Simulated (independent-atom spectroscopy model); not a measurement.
# NaZrCu₃Se₄: electron backscattering and penetration

Material: NaZrCu₃Se₄, density 4.689 g/cm³ (from a DFT-relaxed cell). Monte Carlo simulation with 6000 electron tracks, free-atom Dirac elastic cross sections and the Joy-Luo stopping power; no straggling, secondaries or channelling.

Input settings:

```yaml
task: "sem"
elements: ["Na", "Zr", "Cu", "Se"]
counts: [1, 1, 3, 4]
density: 4.689   # g/cm^3
beam_energy: [5, 10, 30]   # keV
tilt: 0   # deg
```

Beam tilt 0° from the normal.

```csv
beam (keV),backscatter coefficient,mean exit energy / beam energy,depth holding 99 % of tracks (nm),median deposition depth (nm),radius holding 90 % of exits (nm)
5,0.32,0.70,220,66,110
10,0.33,0.70,630,200,350
30,0.33,0.69,3900,1200,2300
```

Run: 1.2 s of CPU time on 1 thread of Intel(R) Xeon(R) Processor @ 2.60GHz (shared host), peak memory 0.87 GiB.
